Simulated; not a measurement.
Input and command of a plane-wave DFT calculation:

```yaml
crystal:
  lattice:
    - [0.0, 4.3621078424, 2.7974547764]
    - [0.0, -4.3621078424, 2.7974547764]
    - [4.3621078424, 0.0, -2.7974547764]
  atoms:
    - { symbol: Si, position: [0.0, 1.0, 0.0] }
    - { symbol: Ge, position: [0.5, 0.5, 0.0] }
    - { symbol: Si, position: [0.75, 0.25, 0.5] }
    - { symbol: Ge, position: [0.25, 0.75, 0.5] }
    - { symbol: O, position: [0.3070507447, 0.0, 0.3070507447] }
    - { symbol: O, position: [0.8070507447, 0.5, 0.3070507447] }
    - { symbol: O, position: [0.75, 0.9429492553, 0.1929492553] }
    - { symbol: O, position: [0.25, 0.4429492553, 0.1929492553] }
    - { symbol: O, position: [0.6929492553, 0.0, 0.6929492553] }
    - { symbol: O, position: [0.1929492553, 0.5, 0.6929492553] }
    - { symbol: O, position: [0.75, 0.5570507447, 0.8070507447] }
    - { symbol: O, position: [0.25, 0.0570507447, 0.8070507447] }
basis:
  ecutwfc: 420
kpoints:
  mp_grid: { grid: [8, 8, 8] }
hamiltonian:
  xc: pbe
scf:
  occupations: { method: gaussian, width: 0.02 }
output:
  forces: true
  stress: true
  eigenvalues: true
relax:
  adjacent_minimum: "off"
  f_tol: 0.015
  max_steps: 60
  cell: { stress_tol: 0.15 }
```

```bash
dft run input.yaml --threads 2 --pin off --max-ram 5120MiB --backend cpu --events-out ev --progress --plain --runs-dir out
```

Processor: Arm Neoverse V1, 2 threads, on a host shared with other jobs.

Task: Estimate time, memory and problem size.

Result: About 2.7 min on 2 threads of Arm Neoverse V1, on a shared host, peak memory 0.55 GiB. It solves 54 bands at 59 k points (the mesh reduced by the symmetry that the task leaves, which can be less than the crystal's) with about 2097 plane waves (on the last cell), in 40 SCF iterations over 8 ionic steps.
